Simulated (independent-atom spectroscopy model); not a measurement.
Model calculation of the angle-resolved photoelectron peak ratio of a uniform film on a substrate, with effective attenuation lengths from TPP-2M inelastic mean free paths (nominal band gaps) corrected for elastic scattering by the single-scattering albedo, Dirac-Hartree-Slater cross sections, magic-angle geometry in the dipole approximation. Angles are from the surface normal. Film SnO₂ (6.59 g/cm³) on Si (2.33 g/cm³), photon energy 1486.7 eV, peaks Sn 3d5/2 (film) and Si 2s (substrate).

Attenuation lengths: 1.50 nm for the film peak in the film, 1.92 nm for the substrate peak in the film and 2.75 nm in the substrate.

Q: The model is R = R∞·[1 − exp(−d/(L_f cos θ))]/exp(−d/(L_s cos θ)), with L_f and L_s the lengths of the film and substrate peaks in the film, and R∞ = 4.378 the ratio of the two bulk signals. How thick is the film?

| emission angle (°) | film/substrate ratio |
| --- | --- |
| 0 | 1.54 |
| 10 | 1.56 |
| 20 | 1.65 |
| 30 | 1.80 |
| 40 | 2.07 |
| 45 | 2.27 |
| 50 | 2.53 |
| 55 | 2.89 |

A: d = 0.48 nm. At normal emission 1 − exp(−d/L_f) = 0.273 and exp(−d/L_s) = 0.778, which gives R ≈ 1.54.
